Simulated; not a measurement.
RuW (rock salt, space group No. 225) at seven volumes, PBEsol in a plane-wave PAW code, scaled uniformly. One row is withheld.

```json
[
 {"V (Å³/atom)": "14.869", "P (GPa)": "?"},
 {"V (Å³/atom)": "15.359", "P (GPa)": "18.03"},
 {"V (Å³/atom)": "15.849", "P (GPa)": "8.29"},
 {"V (Å³/atom)": "16.339", "P (GPa)": "0.00"},
 {"V (Å³/atom)": "16.830", "P (GPa)": "-7.05"},
 {"V (Å³/atom)": "17.320", "P (GPa)": "-13.05"},
 {"V (Å³/atom)": "17.810", "P (GPa)": "-18.14"}
]
```

**Question.** Fit the shown pressures and predict the withheld one.

**Answer.** Third-order Birch–Murnaghan: P = (3/2)B₀(x^(7/2) − x^(5/2))[1 + (3/4)(B′ − 4)(x − 1)] with x = (V₀/V)^(2/3). Least squares on the six rows gives V₀ = 16.339 Å³/atom, B₀ = 254.3 GPa, B′ = 4.40. At V = 14.869, x = 1.0649 and P = 29.52 GPa. The run itself gave 29.49 GPa.

Space group Fm-3m (rock salt). The start of the workflow was typed in or built on a structure type; neither database checked (COD, Materials Project) lists it. Whether it is the stable phase at ambient conditions was not checked. Symmetry was held in the PBEsol relaxation. At this level the phase is mechanically unstable. The run is not spin-polarised. Its formation energy is positive at this level, so the cell may be metastable or incomplete. Spin–orbit coupling is left out wherever it is not named.

Potentials: the earlier of the program's two PAW sets. The files were generated under PBE; for other functionals the program regenerates the frozen cores, and for LDA and PBEsol the local potential too.
